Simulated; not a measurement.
**Tl2Hg2PdCl8 with one atom moved — ³⁷Cl NMR of the central transition**

Cell: a structure deposited in the COD, relaxed with PBE at fixed cell and then changed (atom 12 (Cl) moved by 0.10 Å).

```yaml
crystal:
  lattice:
    - [5.67900, -3.36400, 0.00000]
    - [5.67900, 3.36400, 0.00000]
    - [-3.22639, 0.00000, 9.20282]
  atoms:
    - { symbol: Tl, position: [0.39745, 0.39745, 0.16206] }
    - { symbol: Tl, position: [0.60255, 0.60255, 0.83794] }
    - { symbol: Hg, position: [0.13468, 0.13468, 0.40331] }
    - { symbol: Hg, position: [0.86532, 0.86532, 0.59669] }
    - { symbol: Pd, position: [0.00000, 0.00000, 0.00000] }
    - { symbol: Cl, position: [0.91619, 0.91619, 0.30561] }
    - { symbol: Cl, position: [0.08381, 0.08381, 0.69439] }
    - { symbol: Cl, position: [0.35230, 0.35230, 0.50431] }
    - { symbol: Cl, position: [0.64770, 0.64770, 0.49569] }
    - { symbol: Cl, position: [0.37861, 0.89627, 0.12953] }
    - { symbol: Cl, position: [0.10373, 0.62139, 0.87047] }
    - { symbol: Cl, position: [0.63019, 0.11253, 0.87047] }
    - { symbol: Cl, position: [0.89627, 0.37861, 0.12953] }
```

Atoms are numbered from 1 in the order listed; like atoms form one site, named after its first atom.

Level of theory: DFT, PBE, plane waves and PAW, scalar-relativistic, 420 eV cutoff, Γ-centred 5×5×3 k-points, Fermi–Dirac smearing 0.02 eV.

³⁷Cl has I = 3/2 and Q = -63.93 mb (Pyykkö 2018); at 35.2 T its Larmor frequency is ν₀ = 122.4 MHz. Only the quadrupole interaction is simulated: positions count from each site's isotropic chemical shift, and shift anisotropy, dipolar and J coupling are left out.

(1) Give C_Q, η, the quadrupolar product P_Q = |C_Q|(1 + η²/3)^½, the second-order isotropic shift and the breadth of the pattern (static powder) for each Cl site.

Answers

(1) 

```tsv
site	first shell	C_Q (MHz)	η	P_Q (MHz)	δ_QIS (ppm)	breadth (kHz)
Cl6	1 Hg at 2.35 Å; also 1 Hg at 3.08 Å	-34.3	0.08	34.4	-1974	1346
Cl7	1 Hg at 2.35 Å; also 1 Hg at 3.08 Å	-34.3	0.08	34.3	-1967	1339
Cl8	1 Hg at 2.34 Å	-35.7	0.09	35.8	-2139	1471
Cl10	1 Pd at 2.32 Å; also 1 Hg at 3.13 Å, 3 Tl at 3.24–3.34 Å	-23.4	0.24	23.6	-933	707
Cl11	1 Pd at 2.32 Å; also 1 Hg at 3.13 Å, 3 Tl at 3.24–3.34 Å	-24.0	0.22	24.2	-979	734
Cl12	1 Pd at 2.27 Å; also 1 Hg at 3.11 Å, 2 Tl at 3.25–3.26 Å	-24.5	0.23	24.7	-1018	767
Cl13	1 Pd at 2.32 Å; also 1 Hg at 3.13 Å, 3 Tl at 3.24–3.34 Å	-24.4	0.23	24.6	-1013	763
```

δ_QIS = −(ν_Q²/30ν₀²)[I(I+1) − 3/4](1 + η²/3) × 10⁶ ppm with ν_Q = 3|C_Q|/[2I(2I−1)]; it falls as 1/B₀² in ppm, and the breadth as 1/B₀ in kHz.

At Cl10, Cl11, Cl12 and Cl13 V_zz points along its bond to Pd (within 2°) in each case. At Cl6, Cl7 and Cl8 V_zz points along its bond to Hg (within 1°) in each case.

Without spin–orbit coupling the gradients at and beside Hg can be off by some per cent, at some sites by more. The atoms aren't relaxed after the move (largest force 0.5 eV/Å).

The run behind this (13 atoms in its input) needed 2.2 min of wall time on one thread of Arm Neoverse V2. Command: `dft run input.yaml --threads 1 --pin off --max-ram 3072MiB --backend cpu --events-out ev --progress --plain --runs-dir out`. The host was shared with other jobs. The program was a development build.
